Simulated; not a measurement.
A scan (energy against volume; even scaling of the relaxed cell, symmetry kept) gave these values. All values below come from PBEsol (plane waves to 420 eV, PAW, scalar-relativistic).

- Bulk modulus at fixed cell shape B₀ (third-order Birch-Murnaghan fit) = 222 GPa
- Pressure derivative B₀′ (fit) = 3.9
- Equilibrium volume of the fit = 10.34 Å³/atom

Of these crystals, all scanned alike, which one is it?
A) ZnGeP₂ (chalcopyrite)
B) Be (hcp, Mg type)
C) SiC (6H type, space group P6_3mc)

C, SiC (6H type, space group P6_3mc). The others have, for the bulk modulus at fixed cell shape: Be 124 GPa, ZnGeP2 83.3 GPa

All were relaxed with their symmetry unable to fall. Relaxed ZnGeP2 has the space group of a phase filed in the COD or a table of measured cells, and wasn't matched to it further. With the shape held, the modulus is that of even scaling; a crystal free to change shape is softer.

(Under strain, the slope of the energy per volume gives the stress and its curvature an elastic modulus.)
